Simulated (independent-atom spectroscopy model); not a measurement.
# Core-loss edges of ReH₈N₂Cl₆

Material: ReH₈N₂Cl₆, density 2.875 g/cm³ (from a DFT-relaxed cell). Calculated core-loss signals from Born partial cross sections, each subshell integrated from its own tabulated edge; fine structure, white lines and giant resonances are missing. Listed are K, p, d and f edges from 35 to 3200 eV; where a pair is split by more than 0.35 of the window only the lower edge is given, and overlap of windows is ignored.

Input settings:

```yaml
task: "eels"
elements: ["Re", "H", "N", "Cl"]
counts: [1, 8, 2, 6]
density: 2.875   # g/cm^3
beam_energy: 300   # keV
collection_angle: 10   # mrad
window: 100   # eV
```

Conditions: 300 keV beam, collection semi-angle 10 mrad, window 100 eV.

```csv
edge (eV),assignment,relative intensity,cross section (b)
40,"Re N6,7",34.2,61100
200,"Cl L2,3",100.0,29700
260,"Re N4,5",1.6,2770
402,N K,2.6,2330
447,Re N3,0.48,850
1883,Re M5,0.11,192
2367,Re M3,0.021,37.8
2822,Cl K,0.061,18.0
```

**Question.** How do the shares of the listed intensity compare with the atomic fractions?

**Answer.** Cl: 71.9 % of the intensity, 35.3 % of the atoms; Re: 26.2 % of the intensity, 5.9 % of the atoms; N: 1.9 % of the intensity, 11.8 % of the atoms. Partial cross sections fall steeply with edge energy. No peak is listed for H (not excited, outside the range or under the cut).
